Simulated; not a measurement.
Relaxed hypothetical BiB (zinc blende):

```
CELL_PARAMETERS angstrom
      0.00000     5.49049     5.49049
      2.74524     0.00000     2.74524
      2.74524     2.74524     0.00000
ATOMIC_POSITIONS crystal
  Bi 0.37500 0.75000 0.75000
  Bi 0.87500 0.75000 0.75000
  B  0.00000 0.00000 0.00000
  B  0.50000 0.00000 0.00000
```

In this cell atom 4 (B, nearest neighbour Bi at 2.377 Å; its periodic images, 3.9 Å or more away, move with it) is moved by u·(1.000, 0.000, 0.000) + v·(0.000, 0.000, 1.000); the rest is frozen.

Method: r2SCAN (plane waves to 500 eV, PAW, scalar-relativistic). k mesh 4×8×8 (Γ-centred), Fermi-Dirac smearing 0.05 eV. The energy includes the smearing's −TS. As the smearing reaches across the gap at some points, energies and forces of such displacements shift with the k mesh and the smearing. Fu and Fv are the components of the force on the atom. BiB was placed on the zincblende prototype; in this space group it isn't among the measured cells at hand, so it is a hypothetical phase, unless it forms under other conditions. BiB was relaxed with its symmetry unable to fall. Spin-orbit coupling is left out, though Bi is heavy. ΔE is measured from the undisplaced structure. Axes are in Å.

ΔE (meV/cell), with u across and v down:

```
v \ u   -0.590  -0.295  0.000  0.295  0.590
------  ------  ------  -----  -----  -----
-0.590    3828    2182   1589   2320   4198
-0.295    2152     916    450    979   2320
0.000     1581     446      0    450   1589
0.295     2366     988    446    916   2182
0.590     4342    2366   1581   2152   3828
```

Fu (eV/Å), with u across and v down:

```
v \ u   -0.590  -0.295  0.000  0.295  0.590
------  ------  ------  -----  -----  -----
-0.590    6.78    4.07  -0.21  -4.65  -7.68
-0.295    4.96    3.11  -0.08  -3.41  -5.31
0.000     4.57    2.89   0.00  -2.94  -4.51
0.295     5.60    3.45   0.12  -3.18  -5.12
0.590     8.15    4.89   0.33  -4.05  -6.98
```

Summary:

Principal force constants in the plane (five-point differences of the forces): 10.3 and 10.9 eV/Å². Centre of the map: a minimum. Lowest place on the grid: u = 0.000 Å, v = 0.000 Å (0 meV/cell). Highest place on the grid: u = -0.590 Å, v = 0.590 Å (4342 meV/cell).

The 25 points together took around 10 core-minutes (rough).

(A displaced cell: forces are minus the slopes of the energy, force constants its curvatures, and phonons follow from these.)
